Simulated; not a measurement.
Hf3GeO8 on the sites of tetragonal HfO2 (relaxed group Pmm2) (it has left that coordination) at its r2SCAN geometry, run in a plane-wave code at 2 levels of theory. All values are calculated for a non-magnetic cell, which may be hypothetical.

The r2SCAN input:
```yaml
crystal:
  lattice:
    - [3.4979191486, 0.0, 0.0]
    - [0.0, 7.0526311554, 0.0]
    - [0.0, 0.0, 5.3320833362]
  atoms:
    - { symbol: Hf, position: [0.5, 0.2542967115, 0.4977046956] }
    - { symbol: Ge, position: [0.0, 0.0, 0.0184605512] }
    - { symbol: O, position: [0.5, 0.0, 0.3592717947] }
    - { symbol: O, position: [0.0, 0.2304672589, 0.169062436] }
    - { symbol: O, position: [0.0, 0.2611290171, 0.6815874137] }
    - { symbol: O, position: [0.5, 0.0, 0.8632648206] }
    - { symbol: Hf, position: [0.5, 0.7457032885, 0.4977046956] }
    - { symbol: Hf, position: [0.0, 0.5, -0.0170331718] }
    - { symbol: O, position: [0.5, 0.5, 0.2843680429] }
    - { symbol: O, position: [0.0, 0.7695327411, 0.169062436] }
    - { symbol: O, position: [0.0, 0.7388709829, 0.6815874137] }
    - { symbol: O, position: [0.5, 0.5, 0.7949588718] }
kpoints:
  mp_grid: { grid: [8, 4, 6] }
  band_path:
    path:
      - [0.0, 0.0, 0.0]
      - [0.5, 0.0, 0.0]
      - [0.5, 0.5, 0.0]
      - [0.0, 0.5, 0.0]
      - [0.0, 0.0, 0.5]
      - [0.5, 0.0, 0.5]
      - [0.5, 0.5, 0.5]
      - [0.0, 0.5, 0.5]
    npoints: 1
hamiltonian:
  xc: r2scan
scf:
  occupations: { method: fixed }
  n_extra_bands: 7
output:
  forces: true
  stress: true
  eigenvalues: true
```

Main results, then, where recorded, the levels near the gap in eV from the Fermi energy (columns number the bands from 0), one row a point of the path (Γ, X, S, Y, Z, U, R, T):
```
Crystal: 12 atoms, lattice volume = 131.540 Å³
Symmetry: 4 space group operations
Space group: Pmm2 (ITA 25)
```
```
Basis set: ecut = 500 eV, 3363 PW (Γ)
k-points: 60 of 192 (time reversal used)
SCF converged after 9 iterations
Free energy (F): -56067.828188 eV
Fermi energy:    13.023931 eV
--- Forces (eV/Å), atoms counted from 1 ---
  atom   1  Hf      0.00000    -0.00109    -0.00006
  atom   2  Ge      0.00000      0.00000    -0.00040
  atom   3  O       0.00000      0.00000      0.00012
  atom   4  O       0.00000    -0.00115      0.00123
  atom   5  O       0.00000      0.00225      0.00087
  atom   6  O       0.00000      0.00000    -0.00072
  atom   7  Hf      0.00000      0.00109    -0.00006
  atom   8  Hf      0.00000      0.00000    -0.00095
  atom   9  O       0.00000      0.00000    -0.00120
  atom  10  O       0.00000      0.00115      0.00123
  atom  11  O       0.00000    -0.00225      0.00087
  atom  12  O       0.00000      0.00000    -0.00108
--- Stress (GPa, compression-positive) ---
       -0.001479       0.000000       0.000000
        0.000000       0.024880       0.000000
        0.000000       0.000000      -0.017645
  P = ⅓ Tr σ = 0.0019 GPa (0.019 kbar)
```
```tsv
band_66	band_67	band_68	band_69	band_70	band_71	band_72
-0.823	-0.344	-0.277	-0.015	2.655	5.522	5.580
-0.984	-0.964	-0.342	-0.181	5.542	5.910	5.934
-0.784	-0.696	-0.240	-0.113	4.758	5.879	5.984
-0.920	-0.808	-0.690	0.000	3.277	5.137	5.811
-1.066	-1.047	-0.296	-0.231	3.236	5.586	5.693
-1.176	-0.905	-0.377	-0.366	5.585	5.823	6.031
-1.002	-0.735	-0.694	-0.534	5.613	5.816	5.912
-1.098	-0.794	-0.513	-0.512	3.566	5.372	5.671
```

With r2SCAN the valence top lies at Y and the conduction bottom at Γ, 2.65 eV higher; the smallest vertical gap, at Γ, is 2.67 eV. Least and direct gap differ so little that the kind isn't settled.

HSE06. Against the first input these blocks differ (the band path and keys that only write files left aside):
```yaml
kpoints:
  mp_grid: { grid: [4, 2, 4] }
hamiltonian:
  xc: hse06
```

```
Basis set: ecut = 420 eV, 2573 PW (Γ)
k-points: 18 of 32 (time reversal used)
Exchange kernel: α = 0.2500, screened, ω = 0.2079 Å⁻¹, Wigner–Seitz truncation, v(0) = 1027.0010 eV·Å³, q-mesh 4×2×4
hybrid outer 1: dexx = +8.529e-2 eV, tail = 3.15e-3 eV
hybrid outer 2: dexx = +8.234e-6 eV, tail = 4.80e-7 eV, Δε = 8.40e-3 eV, ΔF = 1.10e-2 eV/Å
hybrid outer 3: dexx = +1.131e-8 eV, tail = 6.72e-9 eV, Δε = 1.63e-4 eV, ΔF = 1.05e-4 eV/Å
hybrid SCF converged: 3 outer / 16 inner (+5 warm-up)
Free energy (F): -56013.986906 eV
Fermi energy:    12.322773 eV
--- Forces (eV/Å), atoms counted from 1 ---
  atom   1  Hf      0.00000    -0.01286      0.00918
  atom   2  Ge      0.00000      0.00000      0.05473
  atom   3  O       0.00000      0.00000    -0.02768
  atom   4  O       0.00000    -0.10597    -0.04089
  atom   5  O       0.00000      0.02831      0.01711
  atom   6  O       0.00000      0.00000      0.12449
  atom   7  Hf      0.00000      0.01286      0.00918
  atom   8  Hf      0.00000      0.00000    -0.05528
  atom   9  O       0.00000      0.00000    -0.02644
  atom  10  O       0.00000      0.10597    -0.04089
  atom  11  O       0.00000    -0.02831      0.01711
  atom  12  O       0.00000      0.00000    -0.04056
--- Stress (GPa, compression-positive) ---
       -0.419150       0.000000       0.000000
        0.000000      -0.327703       0.000000
        0.000000       0.000000      -0.425976
  P = ⅓ Tr σ = -0.3909 GPa (-3.909 kbar)
```
```tsv
band_66	band_67	band_68	band_69	band_70	band_71	band_72
-0.869	-0.364	-0.297	-0.018	3.666	6.699	6.756
-1.019	-0.982	-0.360	-0.201	6.733	7.118	7.152
-0.890	-0.736	-0.241	-0.129	5.887	7.106	7.192
-0.957	-0.863	-0.732	0.000	4.330	6.279	7.025
-1.172	-1.113	-0.311	-0.249	4.300	6.758	6.918
-1.217	-0.996	-0.434	-0.380	6.809	7.012	7.248
-1.021	-0.830	-0.711	-0.590	6.802	7.057	7.111
-1.189	-0.836	-0.576	-0.529	4.648	6.542	6.890
```

HSE06 gives an indirect gap of 3.67 eV, from Y to Γ; the least direct gap is 3.68 eV at Γ. Least and direct gap differ so little that the kind isn't settled. The mean stress, -0.4 GPa, is small, and the program warns that its thresholds are loose for a hybrid's stress.

The hybrids run on coarser meshes, which limits their stresses and small splittings of levels.

Totals of different functionals can't be compared.

Spin-orbit coupling is left out, which matters wherever the heavy atoms make up the band edges.

The meshes of the hybrids are coarse, so their gaps aren't converged to the digits shown.

Time and hardware: 5 timed runs behind this (inputs of 12 atoms) took 15 s to 3 min of wall time each (median 52 s), on one NVIDIA H100 GPU, with 2 threads of AMD EPYC 7R13 (Zen 3). For example: r2SCAN single point, 25 s; r2SCAN relaxation, 52 s; HSE06 single point, 2.4 min. This isn't a like-for-like benchmark. The hosts were shared, and the program was a development build.
